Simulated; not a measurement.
Input file for the program:

Input:
```yaml
crystal:
  lattice:
    - [4.7690411216, 0.0, 0.0]
    - [0.0, 8.330829421, 0.0]
    - [-2.4418466563, 0.0, 6.3942590414]
  atoms:
    - { symbol: Ti, position: [0.5, 0.5, 0.5] }
    - { symbol: Ti, position: [0.5, 0.0, 0.0] }
    - { symbol: Se, position: [0.8657150834, 0.3581310368, 0.1787773338] }
    - { symbol: Se, position: [0.1342849166, 0.6418689632, 0.8212226662] }
    - { symbol: Se, position: [0.1342849166, 0.8581310368, 0.3212226662] }
    - { symbol: Se, position: [0.8657150834, 0.1418689632, 0.6787773338] }
    - { symbol: O, position: [0.8343093978, 0.8460865477, 0.092679758] }
    - { symbol: O, position: [0.1656906022, 0.1539134523, 0.907320242] }
    - { symbol: O, position: [0.1656906022, 0.3460865477, 0.407320242] }
    - { symbol: O, position: [0.8343093978, 0.6539134523, 0.592679758] }
    - { symbol: O, position: [0.4003979728, 0.9470186049, 0.2478995449] }
    - { symbol: O, position: [0.5996020272, 0.0529813951, 0.7521004551] }
    - { symbol: O, position: [0.5996020272, 0.4470186049, 0.2521004551] }
    - { symbol: O, position: [0.4003979728, 0.5529813951, 0.7478995449] }
    - { symbol: O, position: [0.7604306965, 0.3386099583, 0.6714426894] }
    - { symbol: O, position: [0.2395693035, 0.6613900417, 0.3285573106] }
    - { symbol: O, position: [0.2395693035, 0.8386099583, 0.8285573106] }
    - { symbol: O, position: [0.7604306965, 0.1613900417, 0.1714426894] }
kpoints:
  mp_grid: { grid: [6, 4, 5] }
hamiltonian:
  xc: r2scan
  pseudopotentials: { kind: paw }
scf:
  occupations: { method: gaussian, width: 0.01 }
relax:
  f_tol: 0.01
  max_steps: 60
  cell: { stress_tol: 0.015 }
output: { eigenvalues: true }
```

Output (shortened):

```
Pseudopotential: Ti, paw, valence charge 12
Pseudopotential: Se, paw, valence charge 16
Pseudopotential: O, paw, valence charge 6
Functional definition: r2SCAN
Crystal: 18 atoms, lattice volume = 254.044 Å³
Basis set: ecut = 500 eV, 6443 PW (Γ), exchange–correlation on 144×256×200 points (64 copies of the dense FFT grid, shifted against one another)
Bands: 98, of which v1, the nominal top of the filled ones, is band 80 counted from 1 (79 counted from 0)
Symmetry: 4 space group operations
Space group: P21/c (ITA 14), of the structure as read, at distance tolerance 6.3e-5 Å
k-points: 48 of 120
SCF 1 converged in 10 iterations: F = -33742.486286 eV  dr2 = 2.66e-8
relax step   1: F+E_penalty+E_count = -33742.48628649 eV  Δ(F+E_penalty+E_count) = +0.000e0 eV  max|allowed force component| = 1.591e-2 eV/Å  Δτ_max = 0.0000 Å  P = +0.024 GPa  Ω = 254.044 Å³  (10 SCF iters, dr2 threshold 1.00e-7 eV, accepted)
Crystal: 18 atoms, lattice volume = 254.159 Å³
Basis set: ecut = 500 eV, 6455 PW (Γ), exchange–correlation on 144×256×200 points (64 copies of the dense FFT grid, shifted against one another)
SCF 2 converged in 7 iterations: F = -33742.486348 eV  dr2 = 3.66e-9
relax step   2: F+E_penalty+E_count = -33742.48634765 eV  Δ(F+E_penalty+E_count) = -6.116e-5 eV  max|allowed force component| = 6.376e-3 eV/Å  Δτ_max = 0.0017 Å  P = -0.007 GPa  Ω = 254.159 Å³  energy of the carried Pulay correction = -5.220e-5 eV  (7 SCF …
Crystal: 18 atoms, lattice volume = 254.268 Å³
Basis set: ecut = 500 eV, 6459 PW (Γ), exchange–correlation on 144×256×200 points (64 copies of the dense FFT grid, shifted against one another)
SCF 3 converged in 8 iterations: F = -33742.486336 eV  dr2 = 1.48e-10
relax step   3: F+E_penalty+E_count = -33742.48633576 eV  Δ(F+E_penalty+E_count) = +1.188e-5 eV  max|allowed force component| = 3.135e-3 eV/Å  Δτ_max = 0.0015 Å  P = -0.014 GPa  Ω = 254.268 Å³  energy of the carried Pulay correction = -1.014e-4 eV  (8 SCF …
Crystal: 18 atoms, lattice volume = 254.232 Å³
SCF 4 converged in 7 iterations: F = -33742.486363 eV  dr2 = 1.17e-9
relax step   4: F+E_penalty+E_count = -33742.48636303 eV  Δ(F+E_penalty+E_count) = -2.727e-5 eV  max|allowed force component| = 1.952e-3 eV/Å  Δτ_max = 0.0013 Å  P = -0.005 GPa  Ω = 254.232 Å³  energy of the carried Pulay correction = -8.520e-5 eV  (7 SCF …
Crystal: 18 atoms, lattice volume = 254.232 Å³
SCF 5 converged in 6 iterations: F = -33742.486459 eV  dr2 = 1.32e-11
relax step   5: F+E_penalty+E_count = -33742.48645865 eV  Δ(F+E_penalty+E_count) = -9.562e-5 eV  max|allowed force component| = 1.960e-3 eV/Å  Δτ_max = 0.0000 Å  P = -0.006 GPa  Ω = 254.232 Å³  stress off target by 6.69e-3 GPa  SCF on the basis re-selected at …
SCF converged after 6 iterations
Stability not checked: this state was not tested for a lower state beside it, because too few of the mixer's solves of this state at the end of the SCF gave a …
Free energy (F): -33742.486459 eV
Harris-Foulkes:  -33742.486459 eV  (|F-HF|=0.00e0)
Internal energy: -33742.486459 eV  (E = F + TS)
E sigma→0 (E₀):  -33742.486459 eV
Fermi energy:    6.065132 eV
--- Per-component energies (eV) ---
  E_band       = -2651.353947
  E_kinetic    = 3119.124569
  E_local      = -18545.634249  (includes V_loc(G=0)·N_el)
  E_nonlocal   = -1774.018591
  E_hartree    = 8190.967295
  E_xc         = -1449.915647
  E_vxc        = -1950.612166  (∫ρ·V_xc dr)
  E_paw        = -11750.714931  (= ΣΔE_a)
  E_vpaw       = -6.904433  (= ΣTr[D̂ρ^β])
  E_aug_tail   = 0.011850  (compensation charges beyond the density's cutoff)
  E_vtau       = 124.744485  (kinetic-family band-sum trace: ∫τ·v_τ [+ j·A + Jᵃ·Aᵃ] dr)
  E_ewald      = -11524.357468
  E_core_change = -7.949286  (= ΣΔE_core)
  E_smearing   =  0.000000  (= −TS)
  E_closure    = 0.000000  (closes the sum)
  Σ components = -33742.486459   (vs F -33742.486459, Δ=0.00e0)
--- Forces (eV/Å), atoms counted from 1 ---
  atom   1  Ti     0.00000000     0.00000000     0.00000000
  atom   2  Ti     0.00000000     0.00000000     0.00000000
  atom   3  Se    -0.00091688    -0.00167746     0.00196028
  atom   4  Se     0.00091688     0.00167746    -0.00196028
  atom   5  Se     0.00091688    -0.00167746    -0.00196028
  atom   6  Se    -0.00091688     0.00167746     0.00196028
  atom   7  O      0.00075073    -0.00059369     0.00107914
  atom   8  O     -0.00075073     0.00059369    -0.00107914
  atom   9  O     -0.00075073    -0.00059369    -0.00107914
  atom  10  O      0.00075073     0.00059369     0.00107914
  atom  11  O     -0.00080543     0.00143496     0.00010363
  atom  12  O      0.00080543    -0.00143496    -0.00010363
  atom  13  O      0.00080543     0.00143496    -0.00010363
  atom  14  O     -0.00080543    -0.00143496     0.00010363
  atom  15  O      0.00047293    -0.00136577     0.00063802
  atom  16  O     -0.00047293     0.00136577    -0.00063802
  atom  17  O     -0.00047293    -0.00136577    -0.00063802
  atom  18  O      0.00047293     0.00136577     0.00063802
  max |Σ_I F_I| component: 3.25e-19 eV/Å
--- Stress (GPa, compression-positive) ---
       -0.005832       0.000000       0.000724
        0.000000      -0.004630       0.000000
        0.000724       0.000000      -0.006070
  P = ⅓ Tr σ = -0.0055 GPa (-0.055 kbar)
--- Band table (eV; the first three rows and the last of 48) ---
  k-point 0: bands = ["-54.3867", "-54.3867", "-45.2078", "-45.2078", "-45.2078", "-45.2077", "-45.2007", "-45.2007", "-45.2007", "-45.2006", "-45.0699", "-45.0699", "-45.0698", "-45.0698", "-45.0597", "-45.0597", "-45.0597", "-45.0596", "-45.0025", …
  k-point 1: bands = ["-54.3867", "-54.3867", "-45.2078", "-45.2078", "-45.2078", "-45.2077", "-45.2007", "-45.2007", "-45.2007", "-45.2006", "-45.0699", "-45.0699", "-45.0698", "-45.0698", "-45.0597", "-45.0597", "-45.0597", "-45.0596", "-45.0025", …
  k-point 2: bands = ["-54.3867", "-54.3867", "-45.2078", "-45.2078", "-45.2078", "-45.2078", "-45.2007", "-45.2007", "-45.2007", "-45.2007", "-45.0699", "-45.0699", "-45.0698", "-45.0698", "-45.0597", "-45.0597", "-45.0596", "-45.0596", "-45.0025", …
  k-point 47: bands = ["-54.3867", "-54.3867", "-45.2078", "-45.2078", "-45.2078", "-45.2078", "-45.2007", "-45.2007", "-45.2007", "-45.2007", "-45.0699", "-45.0699", "-45.0698", "-45.0698", "-45.0597", "-45.0597", "-45.0596", "-45.0596", "-45.0025", …
--- Relaxed structure (4 steps of the walk, 4 accepted, 1 SCFs on fresh bases) ---
  F+E_penalty+E_count = -33742.48645865 eV   max|allowed force component| = 1.960e-3 eV/Å   (the final SCF, on the basis selected at the relaxed cell)
  cell:  # Å, volume = 254.2323 Å³
    - [4.772375328664679, 0.0, -6.099526836863074e-6]
    - [0.0, 8.331222811812099, 0.0]
    - [-2.4435620167085887, 0.0, 6.394219170220521]
  atoms:
    - { symbol: Ti, position: [0.49999999999999994, 0.49999999999999994, 0.5] }
    - { symbol: Ti, position: [0.49999999999999994, 0.0, 0.0] }
    - { symbol: Se, position: [0.8655089275749199, 0.3582473938574663, 0.17847590294822707] }
    - { symbol: Se, position: [0.13449107242508002, 0.6417526061425338, 0.8215240970517729] }
    - { symbol: Se, position: [0.13449107242508, 0.8582473938574663, 0.321524097051773] }
    - { symbol: Se, position: [0.8655089275749199, 0.1417526061425338, 0.6784759029482269] }
    - { symbol: O, position: [0.8341653511508509, 0.8461618974774048, 0.09323912790108109] }
    - { symbol: O, position: [0.16583464884914934, 0.15383810252259522, 0.906760872098919] }
    - { symbol: O, position: [0.1658346488491492, 0.3461618974774047, 0.4067608720989188] }
    - { symbol: O, position: [0.8341653511508509, 0.6538381025225953, 0.5932391279010811] }
    - { symbol: O, position: [0.3997109120621194, 0.9471177577459825, 0.24748394767509468] }
    - { symbol: O, position: [0.6002890879378806, 0.0528822422540175, 0.7525160523249054] }
    - { symbol: O, position: [0.6002890879378805, 0.4471177577459825, 0.2525160523249053] }
    - { symbol: O, position: [0.3997109120621194, 0.5528822422540175, 0.7474839476750946] }
    - { symbol: O, position: [0.7600043675840757, 0.33843443204710616, 0.671314449985064] }
    - { symbol: O, position: [0.2399956324159243, 0.661565567952894, 0.3286855500149359] }
    - { symbol: O, position: [0.23999563241592428, 0.838434432047106, 0.8286855500149358] }
    - { symbol: O, position: [0.7600043675840755, 0.16156556795289392, 0.17131444998506407] }
```

Cost: roughly 19 core-minutes on shared cores.

Space group P2_1/c. The first step of the workflow began from a Materials Project structure, measured or hypothetical; the Crystallography Open Database files this formula in space group No. 14, but the cells were not matched. Whether it is the stable phase at ambient conditions was not checked. Symmetry was held in the r²SCAN relaxation; its stability against distortions is not shown here. The run is not spin-polarised. Scalar-relativistic: spin–orbit coupling is off unless named, which matters more the heavier the elements.

Potentials: the later of the program's two PAW sets.

The program is a plane-wave DFT code.
